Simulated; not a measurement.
A plane-wave DFT run (scalar-relativistic PAW potentials unless the input names others): input and command.

```yaml
crystal:
  lattice:
    - [4.1673815926, 0.0, 0.0]
    - [0.0, 4.1673815926, 0.0]
    - [0.0, 0.0, 4.1673815926]
  atoms:
    - { symbol: Mg, position: [0.0, 0.5, 0.5] }
    - { symbol: Mg, position: [0.5, 0.0, 0.5] }
    - { symbol: Mg, position: [0.5, 0.5, 0.0] }
    - { symbol: V, position: [0.0, 0.0, 0.0], spin: 2.39 }
    - { symbol: O, position: [0.5, 0.0, 0.0] }
    - { symbol: O, position: [0.5, 0.5, 0.5] }
    - { symbol: O, position: [0.0, 0.0, 0.5] }
    - { symbol: O, position: [0.0, 0.5, 0.0] }
basis:
  ecutwfc: 420
kpoints:
  mp_grid: { grid: [8, 8, 8] }
hamiltonian:
  xc: PBE-sol
scf:
  occupations: { method: gaussian, width: 0.1 }
  max_iter: 75
output:
  forces: true
  eigenvalues: true
  stress: true
magnetization:
  spin_polarized: true
```

```bash
dft run input.yaml --threads 1 --pin off --max-ram 2560MiB --backend cpu --events-out ev --progress --plain --runs-dir out
```

Problem. What will the program do with this input?

Solution. The program refuses it, because of an unknown functional (hamiltonian.xc: "lda" → "PBE-sol"; the functional meant is spelt pbesol). With the sound run's settings it is accepted.

Abridged log:
```
Error: YAML parse error: error: line 20 column 7: hamiltonian.xc: unknown variant `PBE-sol`, expected one of `lda`, `lda-pw`, `pw92`, `pbe`, `pbesol`, `rpbe`, `revpbe`, `blyp`, `pbe0`, `revpbe0`, `b3lyp`, `b3lyp5`, `hse06`, `wpbeh`, `hiss`, `lc_wpbe`, `cam_b3lyp`, `hf`, `r2scan`, `r2scanh`, `r2scan0`, `r2scan50`
  --> <input>:20:7
   |
18 |   mp_grid: { grid: [8, 8, 8] }
19 | hamiltonian:
20 |   xc: PBE-sol
   |       ^ hamiltonian.xc: unknown variant `PBE-sol`, expected one of `lda`, `lda-pw`, `pw92`, `pbe`, `pbesol`, `rpbe`, `revpbe`, `blyp`, `pbe0`, `revpbe0`, `b3lyp`, `b3lyp5`, `hse06`, `wpbeh`, `hiss`, `lc_wpbe`, `cam_b3lyp`, `hf`, `r2scan`, `r2scanh`, `r2scan0`, `r2scan50`
21 | scf:
22 |   occupations: { method: gaussian, width: 0.1 }
   |
```